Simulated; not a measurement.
C (Fd-3m), relaxed with PBE (plane waves, PAW): a = 7.514 Å, b = 7.514 Å, c = 7.514 Å, α = 90.00°, β = 90.00°, γ = 90.00°.

| Property | Value |
|---|---|
| gap (eV) | 2.28 |
| B₀ by P(V) fit (GPa) | 159 |

Q: The same phase is relaxed and computed with r²SCAN in the same code. What are the cell and these values now?

A: a = b = c = 7.474 Å, α = β = γ = 90.00°.

- gap (eV) = 2.48
- B₀ by P(V) fit (GPa) = 167

Built on a structure type that need not be the filed one of that space group: C, Fd-3m (C on 32e). Not the usual ambient phase: C, Fd-3m (C on 32e). All cells were relaxed under the symmetry of their starts (and spin orders); stability against distortions was not tested throughout.

Potentials: the earlier of the program's two PAW sets. The files were generated under PBE; for other functionals the program regenerates the frozen cores, and for LDA and PBEsol the local potential too.

The program is a plane-wave DFT code.
